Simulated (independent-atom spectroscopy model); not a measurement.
Calculated for a thin film: kinematic factor at the mean atomic weight, Rutherford cross section in the laboratory frame with L'Ecuyer screening, area = atoms × cross section. Energy loss, isotope splitting and nuclear resonances are left out, resolution is ideal, and atoms about as light as the ion give no peak. Conditions: 1 MeV ⁴He ions, scattering angle 160°.

Question: Which composition gives this spectrum?

```
energy (keV)  relative intensity
         371                 5.2
         741                26.1
         866               100.0
```

In this model the signal per atom, relative to the largest, is 0.0261 for the peak at 371, 0.261 for the peak at 741, 1.00 for the peak at 866.

A. CrAgO₄
B. Cr₃AgO₈
C. Cr₂Ag₂O₇
D. CrAgO₂

Answer: D. Assignments: 371 O, 741 Cr, 866 Ag. Intensity over signal per atom gives O 5.2/0.0261 ≈ 200, Cr 26.1/0.261 ≈ 100, Ag 100.0/1.00 ≈ 100, in the ratio 2 : 1 : 1.
